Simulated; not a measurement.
A starting guess for CoSi2:

```
CELL_PARAMETERS angstrom
      0.00000     2.75914     2.75914
      2.75914     0.00000     2.75914
      2.75914     2.75914     0.00000
ATOMIC_POSITIONS crystal
  Co 0.00000 0.00000 0.00000
  Si 0.25000 0.25000 0.25000
  Si 0.75000 0.75000 0.75000
```
Starting moments (μB, in the order of the atoms Co Si Si): 3.0 0.0 0.0.

### Question
What pressure does r²SCAN (plane waves, PAW) find here?

### Answer
-17.2 GPa.

### Question
Cell and atoms are relaxed under the start's symmetry. What changes?

### Answer
The volume shrinks by 10.6 % and the energy changes by -89 meV/atom; space group Fm-3m. Structure at the end of this first relaxation, on a coarse k-mesh:
```
CELL_PARAMETERS angstrom
      0.00000     2.65757     2.65757
      2.65757     0.00000     2.65757
      2.65757     2.65757     0.00000
ATOMIC_POSITIONS crystal
  Co 0.00000 0.00000 0.00000
  Si 0.25000 0.25000 0.25000
  Si 0.75000 0.75000 0.75000
```

The r²SCAN relaxation kept the symmetry of its start. The workflow began spin-polarised and lost its moments.

Potentials: the later of the program's two PAW sets.
